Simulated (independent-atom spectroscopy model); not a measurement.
Calculated for a thin film: kinematic factor at the mean atomic weight, Rutherford cross section in the laboratory frame with L'Ecuyer screening, area = atoms × cross section. Energy loss, isotope splitting and nuclear resonances are left out, resolution is ideal, and atoms about as light as the ion give no peak. Conditions: 2.3 MeV ⁴He ions, scattering angle 150°.

Task: Which composition gives this spectrum?

```
energy (keV)  relative intensity
        1884                23.5
        2069               100.0
```

In this model the signal per atom, relative to the largest, is 0.313 for the peak at 1884, 1.00 for the peak at 2069.

A. PrAs
B. Pr₄As₃
C. Pr₂As
D. PrAs₂

Result: B. Assignments: 1884 As, 2069 Pr. Intensity over signal per atom gives As 23.5/0.313 ≈ 75, Pr 100.0/1.00 ≈ 100, in the ratio 3 : 4.
